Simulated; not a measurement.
The relaxed structure here is a generated cell of Zr: the first start was made by placing the elements on the sites of a structure type, and the end was not matched to a known phase here, so it may be hypothetical. Known forms of Zr include space group No. 194.

A relaxed cell of Zr (P6/mmm (No. 191)), relaxed on a k-mesh at least as fine as the one used below. Calculation: PBE (plane waves to 420 eV, PAW, scalar-relativistic). Γ-centred k-mesh 12×12×6 on the run's cell (coarser than for final values), Fermi–Dirac smearing 0.05 eV.

```xyz
2
Lattice="3.0164 0.0000 0.0000 -1.5082 2.6122 0.0000 0.0000 0.0000 6.0577" Properties=species:S:1:pos:R:3 pbc="T T T"
Zr     0.0000     0.0000     1.5144
Zr     0.0000     0.0000     4.5433
```

The atoms are displaced along an unstable phonon of this cell by (Å):

```tsv
atom	ux	uy	uz
Zr1	0.000	0.150	0.000
Zr2	0.000	-0.150	0.000
```

### Question
What forces (eV/Å) and pressure result?

### Answer
```json
[
 {"atom": "Zr1", "Fx": "0.00", "Fy": "0.27", "Fz": "0.00"},
 {"atom": "Zr2", "Fx": "0.00", "Fy": "-0.27", "Fz": "0.00"}
]
```

Pressure -0.2 GPa.

The undisplaced cell is probably no minimum: from this displacement the run went on to P6₃/mmc (No. 194), 0.37 eV/atom below it.

No spin polarisation in the result.
